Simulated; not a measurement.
### Question
Name crystals whose computed values (the unnamed program at the HSE06 level (PAW)) fall in these windows: B₀ by P(V) fit (GPa) 160 to 200; gap (eV) 2.8 to 3.4.

### Answer


| crystal | B₀ by P(V) fit (GPa) | gap (eV) |
|---|---|---|
| ZnInGaO4, R3m (Pearson symbol hR7) | 180 | 3.03 |
| GaN, P6_3mc (Ga on 2a, Ga on 2b, N on 2a, N on 2b) | 198 | 3.10 |
| SrTiO3, cubic perovskite | 193 | 3.36 |
| BaTiO3, cubic perovskite | 186 | 3.25 |
| GaN, zinc blende | 198 | 3.00 |
Others may fit too.

Built on a structure type that need not be the filed one of that space group: GaN, P6_3mc (Ga on 2a, Ga on 2b, N on 2a, N on 2b). Not the usual ambient phase: GaN, P6_3mc (Ga on 2a, Ga on 2b, N on 2a, N on 2b); GaN, zinc blende; BaTiO3, cubic perovskite. All cells were relaxed under the symmetry of their starts (and spin orders); stability against distortions was not tested throughout. Rows with no word on spin ran without spin polarisation. Scalar-relativistic: spin–orbit coupling is off unless named, which matters more the heavier the elements.

Potentials: the later of the program's two PAW sets.
